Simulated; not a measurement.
A run. Input:

Input:
```yaml
crystal:
  lattice:
    - [0.0, 3.0299796548, 3.0299796548]
    - [3.0299796548, 0.0, 3.0299796548]
    - [3.0299796548, 3.0299796548, 0.0]
  atoms:
    - { symbol: Al, position: [0.25, 0.25, 0.25] }
    - { symbol: Al, position: [0.75, 0.75, 0.75] }
    - { symbol: Au, position: [0.0, 0.0, 0.0] }
kpoints:
  mp_grid: { grid: [12, 12, 12] }
  band_path:
    path:
      - [[0.0, 0.0, 0.0], [0.5, 0.0, 0.5], [0.625, 0.25, 0.625]]  # Γ-X-U
      - [[0.375, 0.375, 0.75], [0.0, 0.0, 0.0], [0.5, 0.5, 0.5], [0.5, 0.25, 0.75], [0.5, 0.0, 0.5]]  # K-Γ-L-W-X
    npoints: 18
basis: { xc_grid: 2 }
hamiltonian:
  xc: pbe
  pseudopotentials: { paw: { folder: ./paw }, kind: paw }
scf:
  n_extra_bands: 8
  convergence: { dr2_threshold: 0.0000000001 }
  occupations: { method: gaussian, width: 0.1 }
checkpoint: { write: metal.run }
output:
  forces: true
  stress: true
  eigenvalues: true
  cutoff_correction: 700 eV
  dos:
    e_range: [-15.0, 12.0]
    de: 0.05
    nscf_kmesh: { grid: [18, 18, 18] }
    projected: { site_lists: { cell: [Al, Au] } }
```

Output (shortened):

```
Pseudopotential: Al, paw, valence charge 3
Pseudopotential: Au, paw, valence charge 19
Functional definition: PBE
Crystal: 3 atoms, lattice volume = 55.635 Å³
Basis set: ecut = 420 eV, 1067 PW (Γ), exchange–correlation on 60×60×60 points (8 copies of the dense FFT grid, shifted against one another)
Bands: 21, of which v1, the nominal top of the filled ones, is band 13 counted from 1 (12 counted from 0)
Symmetry: 48 space group operations
Space group: Fm-3m (ITA 225), of the structure as read, at distance tolerance 3.8e-5 Å
k-points: 72 of 1728
SCF iter   1: F=—  HF=-14230.100092 eV  |F-HF|=—  |Δ(HF+E_count)|=         —  Δρ=1.25e-1  dr2=1.22e1  ethr=3.10e-3  ⟨swp⟩=5.5  Hψ=7176  notcnv=0  defer=5
preconditioner: auto → Kerker (q_TF=auto, 2.388 Å⁻¹)
SCF iter   2: F=—  HF=-14227.564896 eV  |F-HF|=—  |Δ(HF+E_count)|=    2.54e0  Δρ=2.79e-2  dr2=2.76e-1  ethr=3.10e-3  ⟨swp⟩=3.0  Hψ=3705  notcnv=0  defer=185
SCF iter   3: F=—  HF=-14227.527122 eV  |F-HF|=—  |Δ(HF+E_count)|=   3.78e-2  Δρ=1.42e-2  dr2=5.80e-2  ethr=1.10e-3  ⟨swp⟩=1.3  Hψ=2118  notcnv=0  defer=185
SCF iter   4: F=—  HF=-14227.528426 eV  |F-HF|=—  |Δ(HF+E_count)|=   1.30e-3  Δρ=1.99e-3  dr2=2.35e-3  ethr=2.32e-4  ⟨swp⟩=2.0  Hψ=1854  notcnv=0  defer=185
SCF iter   5: F=—  HF=-14227.528404 eV  |F-HF|=—  |Δ(HF+E_count)|=   2.15e-5  Δρ=4.55e-4  dr2=1.21e-4  ethr=9.39e-6  ⟨swp⟩=2.3  Hψ=1869  notcnv=0  defer=185
SCF iter   6: F=—  HF=-14227.528441 eV  |F-HF|=—  |Δ(HF+E_count)|=   3.63e-5  Δρ=1.08e-4  dr2=1.30e-5  ethr=4.85e-7  ⟨swp⟩=2.2  Hψ=1920  notcnv=0  defer=185
SCF iter   7: F=—  HF=-14227.528472 eV  |F-HF|=—  |Δ(HF+E_count)|=   3.13e-5  Δρ=4.46e-5  dr2=2.04e-6  ethr=5.18e-8  ⟨swp⟩=2.0  Hψ=1858  notcnv=0  defer=185
SCF iter   8: F=—  HF=-14227.528472 eV  |F-HF|=—  |Δ(HF+E_count)|=   3.68e-7  Δρ=8.70e-6  dr2=4.68e-8  ethr=8.16e-9  ⟨swp⟩=2.0  Hψ=1916  notcnv=0  defer=185
SCF iter  10: F=-14227.528472 eV  HF=-14227.528472 eV  |F-HF|=3.09e-11  |Δ(HF+E_count)|=  8.00e-10  Δρ=1.89e-7  dr2=1.33e-11  ethr=1.00e-12  ⟨swp⟩=10.3  Hψ=6943  notcnv=0
SCF 1 converged in 10 iterations: F = -14227.528472 eV  dr2 = 1.33e-11
NSCF: frozen V_eff on 110 k-points
NSCF: frozen V_eff on 195 k-points
SCF converged after 10 iterations
Free energy (F): -14227.528472 eV
Harris-Foulkes:  -14227.528472 eV  (|F-HF|=3.09e-11)
Internal energy: -14227.523782 eV  (E = F + TS)
E sigma→0 (E₀):  -14227.526127 eV
Entropy (-TS):   -0.004690 eV (-1.563 meV/atom)
Estimated correction to a cutoff of 700 eV: -0.002141 eV
Fermi energy:    10.810356 eV
--- Per-component energies (eV) ---
  E_band       = -383.291381
  E_kinetic    = 620.536987
  E_local      = -2996.681354  (includes V_loc(G=0)·N_el)
  E_nonlocal   = 112.517867
  E_hartree    = 1300.156846
  E_xc         = -291.939432
  E_vxc        = -321.652868  (∫ρ·V_xc dr)
  E_paw        = -10667.065266  (= ΣΔE_a)
  E_vpaw       = -398.327296  (= ΣTr[D̂ρ^β])
  E_aug_tail   = 0.001557  (compensation charges beyond the density's cutoff)
  E_ewald      = -2305.050988
  E_smearing   = -0.004690  (= −TS)
  E_closure    =  0.000000  (closes the sum)
  Σ components = -14227.528472   (vs F -14227.528472, Δ=0.00e0)
  [band-id]    e_kinetic+e_local+e_nonlocal+2·e_hartree+e_vxc+e_vpaw+e_augmentation_tail = -383.291415   (vs E_band -383.291381, Δ=-3.39e-5)
--- Forces (eV/Å), atoms counted from 1 ---
  atom   1  Al     0.00000000     0.00000000     0.00000000
  atom   2  Al     0.00000000     0.00000000     0.00000000
  atom   3  Au     0.00000000     0.00000000     0.00000000
  max |Σ_I F_I| component: 2.78e-17 eV/Å
--- Stress (GPa, compression-positive) ---
       -0.000250       0.000000       0.000000
        0.000000      -0.000250       0.000000
        0.000000       0.000000      -0.000250
  P = ⅓ Tr σ = -0.0003 GPa (-0.003 kbar)
--- Band table (eV; the first three rows and the last of 72) ---
  k-point 0: bands = ["-96.3635", "-47.6612", "-47.6612", "-47.6612", "0.4653", "4.3723", "4.3723", "4.3723", "5.2984", "5.2984", "12.8355", "13.7390", "13.7390", "13.7390", "14.5862", "14.5862", "14.5862", "16.4558", "16.4558", "16.4558", "17.2374"]
  k-point 1: bands = ["-96.3635", "-47.6612", "-47.6612", "-47.6612", "0.5544", "4.3414", "4.3948", "4.3948", "5.2935", "5.2935", "12.1791", "13.0776", "13.3358", "13.3358", "15.0178", "15.0178", "15.5390", "16.2196", "16.2196", "16.2733", "17.9234"]
  k-point 2: bands = ["-96.3635", "-47.6614", "-47.6612", "-47.6612", "0.8172", "4.2631", "4.4535", "4.4535", "5.2865", "5.2865", "10.4659", "12.7225", "12.7225", "13.2056", "15.3567", "15.3567", "15.7485", "16.2009", "16.2009", "16.3695", "19.7309"]
  k-point 71: bands = ["-96.3635", "-47.6618", "-47.6618", "-47.6615", "3.9166", "3.9166", "4.6525", "4.7023", "5.1512", "5.7129", "6.8414", "6.8414", "8.6673", "14.8092", "14.8092", "15.9147", "16.0721", "19.8344", "21.7101", "21.7455", "21.7455"]
```

Cost: about 8 core-seconds (a rough figure) on shared cores.

The PBE relaxation kept the symmetry of its start. Spin–orbit coupling is left out wherever it is not named.

Potentials: the earlier of the program's two PAW sets.

The program is a plane-wave DFT code.
